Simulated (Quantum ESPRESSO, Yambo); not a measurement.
## Levels of theory for the gap of MoSe2 bilayer

A free-standing MoSe₂ bilayer (symmetry P-3m1, slab cell 29.2 Å high): one geometry, one set of norm-conserving PBE (stringent potentials; Quantum ESPRESSO, 104 Ry, scalar-relativistic) orbitals, self-energies from Yambo (6×6×1 Γ-centred k mesh, bands 39 to 225 and a 6 Ry block in the screening, 225 bands in G with the Bruneval-Gonze terminator, plasmon pole fitted at 27.2 eV, slab-truncated Coulomb interaction, stochastic integration of W near q = 0).

Two neighbouring layers were cut from Materials Project entry mp-1634 and relaxed with PBE+D3(BJ) in a cell 29.2 Å high, with the Coulomb interaction truncated along z.

```
level                                                     gap Γ → (0.167, 0.167) (eV)  direct gap at K (eV)      rough Yambo cost
--------------------------------------------------------  ---------------------------  --------------------  --------------------
PBE (Quantum ESPRESSO)                                                           1.11                  1.51                     –
exchange only (Hartree-Fock self-energy on PBE orbitals)                         5.70                  6.08  about 1/5 (8 states)
G0W0@PBE, plasmon pole                                                           1.45                  1.94          1 (8 states)
```

Bare exchange has no screening and gives the widest gap. All rows use the PBE edge points; in the exchange only run other k points give a smaller gap, 5.56 eV.

Costs are rough ratios of core time on shared machines.

Convergence of the G0W0 settings was not tested.

Spin-orbit splittings are left out.
